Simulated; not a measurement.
## NMR crystallography of MoS2 with hydrogen replacing S: given against relaxed positions

Start: a supercell of MoS2 (space group P6_3/mmc) built from a COD entry, with all atoms left at the host's positions.

```cif
data_Mo8HS15
_symmetry_space_group_name_H-M 'P3m1'
_symmetry_Int_Tables_number 156
_cell_length_a 6.3380
_cell_length_b 6.3380
_cell_length_c 12.3240
_cell_angle_alpha 90.000
_cell_angle_beta 90.000
_cell_angle_gamma 120.000
loop_
_atom_site_label
_atom_site_type_symbol
_atom_site_symmetry_multiplicity
_atom_site_Wyckoff_symbol
_atom_site_fract_x
_atom_site_fract_y
_atom_site_fract_z
Mo1 Mo 1 a 0.0000 0.0000 0.2500
Mo2 Mo 3 d 0.0000 0.5000 0.2500
Mo5 Mo 3 d 0.1667 0.8333 0.7500
Mo8 Mo 1 c 0.6667 0.3333 0.7500
H H 1 a 0.0000 0.0000 0.6230
S10 S 3 d 0.0000 0.5000 0.6230
S13 S 3 d 0.1667 0.8333 0.1230
S16 S 1 c 0.6667 0.3333 0.1230
S17 S 1 a 0.0000 0.0000 0.8770
S18 S 3 d 0.0000 0.5000 0.8770
S21 S 3 d 0.1667 0.8333 0.3770
S24 S 1 c 0.6667 0.3333 0.3770
```

One atom of each set is listed.

Level of theory: DFT, PBE, plane waves and PAW, scalar-relativistic, 420 eV cutoff, Γ-centred 4×4×2 k-points, Fermi–Dirac smearing 0.01 eV, cell charge +1.

The largest force at the start is 1.7 eV/Å. Relaxing the ions at fixed cell moves them by 0.548 Å at most (atom 9, H) and 0.117 Å rms.

| site | moved (Å) | first shell before | first shell after | V_zz before (10²¹ V/m²) | η before |
| --- | --- | --- | --- | --- | --- |
| Mo1 | 0.008 | 6 S at 2.41 Å | 6 S at 2.40 Å | -6.92 | 0.00 |
| Mo2 | 0.008 | 6 S at 2.41 Å | 6 S at 2.40 Å | -6.95 | 0.01 |
| Mo5 | 0.054 | 5 S at 2.41 Å, 1 H at 2.41 Å | 1 H at 2.05 Å, 5 S at 2.40–2.41 Å | -11.32 | 0.69 |
| Mo8 | 0.026 | 6 S at 2.41 Å | 6 S at 2.40–2.42 Å | -9.41 | 0.00 |
| H | 0.548 | 3 Mo at 2.41 Å | 3 Mo at 2.05 Å | -0.043 | 0.00 |
| S10 | 0.035 | 3 Mo at 2.41 Å | 3 Mo at 2.40–2.41 Å | -4.02 | 0.60 |
| S13 | 0.001 | 3 Mo at 2.41 Å | 3 Mo at 2.40 Å | -4.77 | 0.01 |
| S16 | 0.002 | 3 Mo at 2.41 Å | 3 Mo at 2.40 Å | -4.74 | 0.00 |
| S17 | 0.037 | 3 Mo at 2.41 Å | 3 Mo at 2.40 Å | -4.62 | 0.00 |
| S18 | 0.059 | 3 Mo at 2.41 Å | 3 Mo at 2.40–2.42 Å | -6.60 | 0.53 |

Question: How do the gradients change?

Answer: 

| site | V_zz after | η after | change of V_zz |
| --- | --- | --- | --- |
| Mo1 | -7.03 | 0.00 | -0.11 |
| Mo2 | -7.10 | 0.01 | -0.15 |
| Mo5 | -9.56 | 0.54 | +1.76 |
| Mo8 | -9.06 | 0.00 | +0.35 |
| H | -0.25 | 0.00 | -0.21 |
| S10 | -3.92 | 0.58 | +0.10 |
| S13 | -4.92 | 0.01 | -0.15 |
| S16 | -4.98 | 0.00 | -0.24 |
| S17 | -5.03 | 0.00 | -0.41 |
| S18 | -6.80 | 0.36 | -0.20 |

The largest change of V_zz is on Mo5, from -11.32 to -9.56. In per cent, |V_zz| changes by -16 to +2 on Mo, -2 to +9 on S (all sites that start above 2). Where |V_zz| stays above 0.1, η moves most on S18, from 0.53 to 0.36. The table leaves out 2 of the 12 sites, with |V_zz| up to 5.07; their tensors move by 0.10 at most along any direction. The statements above cover all sites.

The run isn't spin-polarised, and a state with spin may lie lower. The defect repeats with the cell of 24 atoms, so it feels its images: sites between two images don't show the values beside a lone defect, and zeros or small values of η there can come from the images' arrangement. Mo and S carry a gradient in the pure host already, so the values there aren't the defect's effect alone. A uniform background compensates the cell's charge. The defect cell has no gap above 0.1 eV on its mesh, so the values can hang on the smearing and the k-mesh. Without spin–orbit coupling (the program notes it for Mo) the gradients can shift by some per cent, and by up to a factor of two, as the program warns.
Before: The neighbours have not yet relaxed around the defect (largest force 1.7 eV/Å), so a real crystal will differ.
After: The relaxation keeps the site symmetry 3m of the start, so the impurity can move only along its axis; a distortion that would localise the partly filled state isn't explored.

Of two timed runs behind this (inputs of 24 atoms), the shorter took 83 s of wall time and the longer 3.6 min, on one thread of Arm Neoverse V1. Launch command: `dft run input.yaml --threads 1 --pin off --max-ram 3072MiB --backend cpu --events-out ev --progress --plain --runs-dir out`. The machines were shared, so the times are rough. The program was a development build.
